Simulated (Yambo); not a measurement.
```
GeS2
1.0
    3.51211     0.00000     0.00000
    0.00000     3.51211     0.00000
    0.00000     0.00000    15.80000
S Ge
2 1
Cartesian
  0.00000   1.75606  -1.40539
  1.75606   0.00000   1.40539
  0.00000   0.00000   0.00000
```

The PBEsol cell relaxed from Materials Project entry mp-1071032 was given a biaxial strain of +1.5 % in the plane, and the atoms were relaxed again, with the Coulomb interaction truncated along z.

Q: Where are the main features of Im α from RPA with local fields on PBEsol bands (Yambo; 18×18×1 mesh, 48 bands, 2 Ry local-field block, 0.2 eV broadening; field along x)?

A: Peaks at 5.0 eV (5.0), 7.8 eV (2.3), heights in brackets (Å). α is the in-plane polarisability per area of the layer, a length; absorbance is 4πω Im α/c. Structure narrower than a few tenths of an eV can come from the finite k mesh. Convergence of the RPA response with its 18×18×1 mesh was not tested. No excitonic effects at this level. 

Spin-orbit coupling is not included.

This is a model layer cut from the bulk structure; whether it is stable on its own was not checked.
